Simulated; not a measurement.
Input:

Input:
```yaml
crystal:
  lattice:
    - [0.0, 2.1604591605, 2.1604591605]
    - [2.1604591605, 0.0, 2.1604591605]
    - [2.1604591605, 2.1604591605, 0.0]
  atoms:
    - { symbol: Be, position: [0.25, 0.25, 0.25] }
    - { symbol: Be, position: [0.75, 0.75, 0.75] }
    - { symbol: C, position: [0.0, 0.0, 0.0] }
kpoints:
  mp_grid: { grid: [9, 9, 9] }
hamiltonian:
  xc: r2scan
  pseudopotentials: { kind: paw }
scf:
  occupations: { method: fixed }
output:
  optics: { e_range: [0.0, 15.0], de: 0.05, sigma: 0.1, bands: { spectra_wanted_up_to: 12 eV } }
```

Output (shortened):

```
output.optics: the spectra are integrated over the Brillouin zone by k·p interpolation around the k-points, where levels, occupations, output.optics.sigma and …
Pseudopotentials: kind: paw
Pseudopotential: Be, paw, valence charge 2
Pseudopotential: C, paw, valence charge 4
Functional definition: r2SCAN
Crystal: 3 atoms, lattice volume = 20.168 Å³
Basis set: ecut = 500 eV, 531 PW (Γ), exchange–correlation on 96×96×96 points (64 copies of the dense FFT grid, shifted against one another)
Bands: 8, of which v1, the nominal top of the filled ones, is band 4 counted from 1 (3 counted from 0)
Symmetry: 48 space group operations
Space group: Fm-3m (ITA 225), of the structure as read, at distance tolerance 2.7e-5 Å
k-points: 35 of 729
PAW frozen core: Be, regenerated for the run's functional
PAW frozen core: C, regenerated for the run's functional
Initial wavefunctions: pseudopotential atomic-orbital guess
Eigensolver: davidson
Functional: x = r2scan, c = r2scan; τ floored in thin density (d = 2e-4 eV/Å³)
SCF iter   1: F=—  HF=-439.083363 eV  |F-HF|=—  |Δ(HF+E_count)|=         —  Δρ=7.46e-3  dr2=1.13e-2  dr2_τ=2.52e-1  ethr=1.77e-3  ⟨swp⟩=5.1  Hψ=1892  notcnv=0  defer=56
all-band conjugate gradients solve this SCF's bands
preconditioner: auto → none
SCF iter   2: F=—  HF=-439.207096 eV  |F-HF|=—  |Δ(HF+E_count)|=   1.24e-1  Δρ=4.62e-3  dr2=2.19e-3  dr2_τ=1.54e-4  ethr=1.42e-4  ⟨swp⟩=2.3  Hψ=783  notcnv=0  defer=66
SCF iter   3: F=—  HF=-439.208113 eV  |F-HF|=—  |Δ(HF+E_count)|=   1.02e-3  Δρ=1.13e-3  dr2=1.22e-4  dr2_τ=1.73e-5  ethr=2.73e-5  ⟨swp⟩=3.0  Hψ=474  notcnv=0  defer=68
SCF iter   4: F=—  HF=-439.208140 eV  |F-HF|=—  |Δ(HF+E_count)|=   2.73e-5  Δρ=6.53e-5  dr2=4.89e-7  dr2_τ=3.77e-8  ethr=1.53e-6  ⟨swp⟩=1.3  Hψ=289  notcnv=0  defer=68
SCF iter   5: F=—  HF=-439.208141 eV  |F-HF|=—  |Δ(HF+E_count)|=   5.00e-7  Δρ=2.29e-5  dr2=1.26e-7  dr2_τ=3.88e-9  ethr=6.12e-9  ⟨swp⟩=2.0  Hψ=416  notcnv=0
SCF iter   6: F=—  HF=-439.208141 eV  |F-HF|=—  |Δ(HF+E_count)|=   2.56e-8  Δρ=1.00e-5  dr2=2.28e-8  dr2_τ=4.47e-10  ethr=1.58e-9  ⟨swp⟩=2.0  Hψ=418  notcnv=0
SCF iter   7: F=—  HF=-439.208141 eV  |F-HF|=—  |Δ(HF+E_count)|=   1.03e-9  Δρ=4.67e-7  dr2=1.90e-11  dr2_τ=2.45e-12  ethr=2.85e-10  ⟨swp⟩=2.0  Hψ=409  notcnv=0
SCF iter   8: F=-439.208141 eV  HF=-439.208141 eV  |F-HF|=1.53e-12  |Δ(HF+E_count)|=  1.77e-11  Δρ=1.71e-7  dr2=5.20e-12  dr2_τ=1.26e-13  ethr=1.00e-12  ⟨swp⟩=4.1  Hψ=1089  notcnv=0
SCF 1 converged in 8 iterations: F = -439.208141 eV  dr2 = 5.20e-12
NSCF: frozen V_eff on 35 k-points
Optics k sum: 0 of 35 k-points
Optics k sum: 2 of 35 k-points
Optics k sum: 4 of 35 k-points
Optics k sum: 6 of 35 k-points
Optics k sum: 7 of 35 k-points
Optics k sum: 9 of 35 k-points
Optics k sum: 11 of 35 k-points
Optics k sum: 13 of 35 k-points
Optics k sum: 14 of 35 k-points
Optics k sum: 16 of 35 k-points
Optics k sum: 18 of 35 k-points
Optics k sum: 20 of 35 k-points
Optics k sum: 21 of 35 k-points
Optics k sum: 23 of 35 k-points
Optics k sum: 25 of 35 k-points
Optics k sum: 27 of 35 k-points
Optics k sum: 28 of 35 k-points
Optics k sum: 30 of 35 k-points
Optics k sum: 32 of 35 k-points
Optics k sum: 34 of 35 k-points
Optics k sum: 35 of 35 k-points
Optics k sum: 0 of 35 k-points
Optics k sum: 2 of 35 k-points
Optics k sum: 4 of 35 k-points
Optics k sum: 6 of 35 k-points
Optics k sum: 7 of 35 k-points
Optics k sum: 9 of 35 k-points
Optics k sum: 11 of 35 k-points
Optics k sum: 13 of 35 k-points
Optics k sum: 14 of 35 k-points
Optics k sum: 16 of 35 k-points
Optics k sum: 18 of 35 k-points
Optics k sum: 20 of 35 k-points
Optics k sum: 21 of 35 k-points
Optics k sum: 23 of 35 k-points
Optics k sum: 25 of 35 k-points
Optics k sum: 27 of 35 k-points
Optics k sum: 28 of 35 k-points
Optics k sum: 30 of 35 k-points
Optics k sum: 32 of 35 k-points
Optics k sum: 34 of 35 k-points
Optics k sum: 35 of 35 k-points
NSCF: frozen V_eff on 1 k-points
NSCF: frozen V_eff on 1 k-points
NSCF: frozen V_eff on 1 k-points
NSCF: frozen V_eff on 1 k-points
output.optics: what the bands over the 12 summed would add to eps1, eps2 and the energy-loss function is held between a lower and an upper bound (5 Lanczos …
SCF converged after 8 iterations
Free energy (F): -439.208141 eV
Harris-Foulkes:  -439.208141 eV  (|F-HF|=1.53e-12)
Internal energy: -439.208141 eV  (E = F + TS)
E sigma→0 (E₀):  -439.208141 eV
Fermi energy:    9.631708 eV
--- Per-component energies (eV) ---
  E_band       = 22.756005
  E_kinetic    = 135.716685
  E_local      = -86.852985  (includes V_loc(G=0)·N_el)
  E_nonlocal   = 34.467890
  E_hartree    = 28.055649
  E_xc         = -87.328720
  E_vxc        = -112.850508  (∫ρ·V_xc dr)
  E_paw        = -222.580741  (= ΣΔE_a)
  E_vpaw       = -9.274052  (= ΣTr[D̂ρ^β])
  E_aug_tail   = 0.000004  (compensation charges beyond the density's cutoff)
  E_vtau       = 5.437656  (kinetic-family band-sum trace: ∫τ·v_τ [+ j·A + Jᵃ·Aᵃ] dr)
  E_ewald      = -240.637094
  E_core_change = -0.048828  (= ΣΔE_core)
  E_smearing   =  0.000000  (= −TS)
  E_closure    =  0.000000  (closes the sum)
  Σ components = -439.208141   (vs F -439.208141, Δ=0.00e0)
  [band-id]    e_kinetic+e_local+e_nonlocal+2·e_hartree+e_vxc+e_vpaw+e_augmentation_tail+e_vtau = 22.755987   (vs E_band 22.756005, Δ=-1.87e-5)
--- Band table (eV; the first three rows and the last of 35) ---
  k-point 0: bands = ["-6.3395", "9.6317", "9.6317", "9.6317", "14.2799", "14.2799", "14.2799", "17.0847"]
  k-point 1: bands = ["-6.1318", "8.0111", "9.2606", "9.2606", "14.8341", "14.8341", "15.2612", "17.6066"]
  k-point 2: bands = ["-5.5209", "5.2650", "8.5842", "8.5842", "15.6350", "15.6350", "16.2255", "18.8684"]
  k-point 34: bands = ["-2.3817", "2.6319", "3.6854", "4.1289", "15.6453", "18.3700", "19.1070", "21.4698"]
  band table: 8 of 8 bands, residual norms ≤ 1.0e-3 eV
```

Cost: about 10 core-seconds (a rough figure) on shared cores.

The r²SCAN relaxation kept the symmetry of its start; phonons on a q-mesh show no instability.

Potentials: the later of the program's two PAW sets.

The program is a plane-wave DFT code.
